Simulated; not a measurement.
Fields on a plane of Na2Se (anti-fluorite)

```xyz
3
Lattice="0.0000 3.3221 3.3221 3.3221 0.0000 3.3221 3.3221 3.3221 0.0000" Properties=species:S:1:pos:R:3 pbc="T T T"
Na     1.6611     1.6611     1.6611
Na     4.9832     4.9832     4.9832
Se     0.0000     0.0000     0.0000
```

The slice is a {110} plane (indices of the conventional cell) through the point (0.250, 0.250, 0.250) (fractional), spanned by u = [100] and v = [1 -1 -1] in vectors of this cell: u (4.70 Å) and v (6.64 Å, at 90° to u). It covers one period; positions are fractions (u, v).

Atoms on it: Na at (0.00, 0.00); Na at (0.00, 0.50); Se at (0.50, 0.25).

Method: LDA (plane waves to 420 eV, PAW, scalar-relativistic). k mesh 9×9×9. Near the nuclei the fields are pseudised (PAW); where an atom keeps semicore shells as valence, they peak there. Na2Se was relaxed with its symmetry unable to fall.

```
|xxxx7766000000224455555544220000006677xx|
|xx77773300000000112222221100000000337777|
|6655330000000000000000000000000000003355|
|1100000000000000000000000000000000000000|
|0000000000000000000000000000000000000000|
|0000000000000000000000000000000000000000|
|0000000000000000000000000000000000000000|
|0000000000000000000000000000000000000000|
|0000000000000000000000000000000000000000|
|1100000000000000000000000000000000000000|
|6655330000000000000000000000000000003355|
|xx77773300000000112222221100000000337777|
|xxxx7766000000224455555544220000006677xx|
|xxxxxx660000115566777777665511000066xxxx|
|xxxx7755000033778899999988773300005577xx|
|xx77662200117799999999999999771100116677|
|6655220000559999999999999999995500002255|
|1100000033889999999999999999998833000000|
|00000022779999999977xx779999999977220000|
|000022668899999977xxxxxx7799999988662200|
|0011337799999999xxxxxxxxxx99999999773311|
|000022668899999977xxxxxx7799999988662200|
|00000022779999999977xx779999999977220000|
|1100000033889999999999999999998833000000|
|6655220000559999999999999999995500002255|
|xx77661100117799999999999999771100226677|
|xxxx7755000033778899999988773300005577xx|
|xxxxxx660000115566777777665511000066xxxx|
```
Scale: ten equal steps from 0.01 (start of '0') to 0.81 (end of '9'), in the order '0123456789'. Values: electron localisation function (ELF). The map has 20 points along u (two characters each, u = 0 at the left) and 28 along v (v = 0 in the bottom row). Points within 0.5 Å of a nucleus are blanked (x), as the pseudised field means little there.

```
v \ u  0.00  0.10  0.20   0.30   0.40  0.50   0.60   0.70  0.80  0.90
-----  ----  ----  ----  -----  -----  ----  -----  -----  ----  ----
0.96      x     x     x    3.2    4.7   5.0    4.7    3.2     x     x
0.86      x   0.0   2.5    4.0    4.6   4.8    4.6    4.0   2.5   0.0
0.75    3.2   3.5   4.1    4.6    4.8   4.8    4.8    4.6   4.1   3.5
0.64      x   0.0   2.5    4.0    4.6   4.8    4.6    4.0   2.5   0.0
0.54      x     x     x    3.2    4.7   5.0    4.7    3.2     x     x
0.43      x     x   0.3    3.3    2.4   1.1    2.4    3.3   0.3     x
0.32    1.4   2.3   3.2  <-3.0      x     x      x  <-3.0   3.2   2.3
0.21    2.8   3.4   3.4      x      x     x      x      x   3.4   3.4
0.11      x     x   1.7    2.4  <-3.0     x  <-3.0    2.4   1.7     x
0.00      x     x     x    3.3    4.7   4.9    4.7    3.3     x     x
```

Values: electrostatic potential energy of an electron, from the cell's mean, in eV. Points within 1 Å of a nucleus are blanked (x), as the pseudised field means little there. Values under -3 eV are set to -3. The zero, the cell's mean, hangs on the PAW cores.

The density on the Na–Se line (2.88 Å) at its density minimum, 1.2 Å from Na comes out as 0.11 e/Å³. The ELF at that point comes out as 0.05. Character of the Na–Se contact (rough rule: ELF there above 0.7 covalent, below 0.2 ionic, polar between): closed-shell (ionic).
